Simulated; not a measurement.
**CaS: a film clamped to a substrate**

These are results of an electronic-structure code, DFT r2SCAN, scalar-relativistic, plane waves, PAW, not measurements. Settings: plane waves to 500 eV, k-mesh 8×8×8 (Γ-centred), Gaussian smearing 0.05 eV. No spin polarisation. Energies are free energies at this smearing, counted from the undisturbed cell; pressure is positive in compression.

The starting cell (as given, not relaxed at this level; it stands at 0.3 GPa):

```
Ca S
1.0
     0.00000    2.84300    2.84300
     2.84300    0.00000    2.84300
     2.84300    2.84300    0.00000
Ca S
1 1
Direct
  0.00000 0.00000 0.00000
  0.50000 0.50000 0.50000
```

The cell (2 atoms, V0 = 45.96 Å³) is strained by p along both x and y and by q along z, fractional coordinates fixed. τp = (1/V0) ∂E/∂p = (σxx + σyy)(1 + p)(1 + q) and τq = (1/V0) ∂E/∂q = σzz(1 + p)², with tension positive.

| p | q | ΔE (meV/atom) | τp (GPa) | τq (GPa) |
| --- | --- | --- | --- | --- |
| 0.000 | 0.000 | 0.00 | -0.64 | -0.32 |
| -0.050 | 0.000 | 75.25 | -22.23 | -2.62 |
| 0.050 | 0.000 | 44.42 | 11.82 | 2.14 |
| 0.000 | -0.050 | 33.20 | -3.07 | -9.87 |
| 0.000 | 0.050 | 18.14 | 1.69 | 4.81 |

Question: Get the second derivatives of the energy density.

Answer: Central differences give A = ∂τp/∂p = 341 GPa (C11 + C22 + 2 C12), C = ∂τq/∂q = 147 GPa (C33) and the cross term B = ∂τq/∂p = 48 GPa (C13 + C23); ∂τp/∂q = 48 GPa must equal B, and any difference shows higher-order terms. Steps this large leave an error of some per cent of A or C in all of these, which can swamp a small B. The ions are clamped. In a cubic crystal C11 = C = 147, C12 = B/2 = 23.8 GPa and A should be 2(C11 + C12) = 341 GPa; the bulk modulus is (C11 + 2 C12)/3 = 65 GPa.

Question: A film of this crystal grows with z along the normal on a substrate that imposes p. How does its thickness respond, and what does the misfit cost?

Answer: Count p and q from the stress-free cell. A free surface needs τq = 0, so q = −(B/C) p = -0.32 p. The energy density left is (A − B²/C) p²/2 = M p², with the biaxial modulus M = 163 GPa; a misfit of 1 % costs 2.33 meV/atom, against 2.44 meV/atom if the thickness were held.

At p = -0.050 the energies along q are 125.2 (q = -0.050), 75.2 (q = 0.000), 77.4 (q = 0.050) meV/atom.

Question: Does the linear rule hold at this misfit?

Answer: A parabola through the lowest point and its neighbours has its minimum at q = 0.023, 69.8 meV/atom. With the stress left in the starting cell, τp0 and τq0, linear elasticity gives q = −(τq0 + Bp)/C = 0.018 and E = V0(τp0 p + τq0 q + Ap²/2 + Bpq + Cq²/2)/N = 62.1 meV/atom. The energies differ by more than a tenth, so the quadratic law fails here: the gap holds the anharmonic part, with some error from the wide steps. Cubic terms also shift the vertex of so wide a parabola.

Time and hardware: 8 of the runs behind this (r2SCAN single point; inputs of 2 atoms) took 2.7 to 6.1 s of wall time each (median 4.8 s), on one thread (processor not recorded). The program was a development build.
